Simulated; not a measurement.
CuO and its competing phases

Level of theory: DFT PBE, scalar-relativistic, plane waves, PAW. Settings: cutoff 420 eV, Γ-centred meshes spaced at most about 0.3 Å⁻¹, and about 0.25 Å⁻¹ or finer for metals (2π included), Gaussian smearing. Spin is collinear in cells that carry moments; the others ran without spin or lost their moments.

The zero of energy is the elements' standard structures at the same level (O₂ as a molecule); no fitted shifts are applied.

Temperature and zero-point effects are left out. In such compounds of Cu a zero gap at this level may well be an artefact, since no Hubbard U is applied. Another magnetic order may lie lower.

The competitors are the elements and 9 reference phases of this chemical system (from databases or known types, among them Cu2O, Cu2O3, Cu3O, Cu3O2, Cu3O4, Cu4O3, Cu8O, CuO), relaxed at the same level; other known phases may be missing.

The candidate was reached from: random cell.

```
Cu O
1.0
     2.64591    0.00000    0.00000
     0.00000    2.64591    0.00000
     0.00000    0.00000    2.64591
Cu O
1 1
Direct
  0.00000 0.00000 0.00000
  0.50000 0.50000 0.50000
```

**Question.** Is it stable, and against what?

**Answer.** Not the lowest form: another structure of the same formula lies lower. Its formation energy is 0.049 eV/atom. The lowest competing phase at this composition is this:

```tsv
phase	space group	source	share of atoms	ΔE_f (eV/atom)
CuO	P4_2/mmc (No. 131)	Materials Project	1.0000	-0.570
```

The candidate lies 0.62 eV/atom above this phase. The candidate matches no cell in the subsets of the Crystallography Open Database and the Materials Project at hand. A phase this far over the hull is unlikely to be made. The Crystallography Open Database lists this formula in another space group (No. 9, 15). It has the caesium chloride type. It carries parallel moments up to 0.6 μB.
